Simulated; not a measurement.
TaAl (L1₀ or tetragonal B2), relaxed and computed with several functionals (plane waves, PAW).

| functional | a (Å) | c (Å) | V (Å³/atom) | ΔH_f (eV/atom) | B₀ by P(V) fit (GPa) |
|---|---|---|---|---|---|
| PBE | 2.835 | 4.185 | 16.82 | -0.22 | 156 |
| r²SCAN | 2.822 | 4.159 | 16.56 | -0.28 | 166 |
| PBEsol | ___ | ___ | ___ | ___ | ___ |

### Question
Complete the blanks.

### Answer

- PBEsol, a (Å): 2.807
- PBEsol, c (Å): 4.155
- PBEsol, V (Å³/atom): 16.37
- PBEsol, ΔH_f (eV/atom): -0.22
- PBEsol, B₀ by P(V) fit (GPa): 165

Typed or built starts, not in the databases checked: TaAl, L1₀ or tetragonal B2. All cells were relaxed under the symmetry of their starts (and spin orders); stability against distortions was not tested throughout. Rows with no word on spin ran without spin polarisation. Spin–orbit coupling is left out wherever it is not named.

Potentials: the earlier of the program's two PAW sets. The files were generated under PBE; for other functionals the program regenerates the frozen cores, and for LDA and PBEsol the local potential too.

The program is a plane-wave DFT code.

Formation energies count from the lowest solids of the elements computed at the same level, not from gases.
